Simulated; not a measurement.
KNbO₃:
```yaml
crystal:
  lattice:
    - [3.98651, 0.00000, 0.00000]
    - [0.00000, 3.98651, 0.00000]
    - [0.00000, 0.00000, 3.98651]
  atoms:
    - { symbol: K, position: [0.00000, 0.00000, 0.00000] }
    - { symbol: Nb, position: [0.50000, 0.50000, 0.50000] }
    - { symbol: O, position: [0.00000, 0.50000, 0.50000] }
    - { symbol: O, position: [0.50000, 0.50000, 0.00000] }
    - { symbol: O, position: [0.50000, 0.00000, 0.50000] }
```

PBEsol in a plane-wave PAW code gives a gap of 1.53 eV without spin–orbit coupling, maximum at R, minimum at Γ.

Question: What happens when spin–orbit coupling is switched on?

Answer: The gap decreases by 0.05 eV, to 1.48 eV; maximum at R, minimum at Γ.

Question: Give the electron effective mass with spin–orbit coupling, band 1 of 2 at the edge.

Answer: 0.72 along [100], 0.50 along [110], 0.41 along [111] (mₑ).

Question: Give the electron effective mass with spin–orbit coupling, band 2 of 2 at the edge.

Answer: 0.25 along [100], 0.30 along [110], 0.35 along [111] (mₑ).

Space group Pm-3m (cubic perovskite). This is a known high-temperature phase of the composition, computed here at zero pressure and temperature. Symmetry was held in the PBEsol relaxation; its stability against distortions is not shown here. No spin polarisation was allowed.

Potentials: the later of the program's two PAW sets.
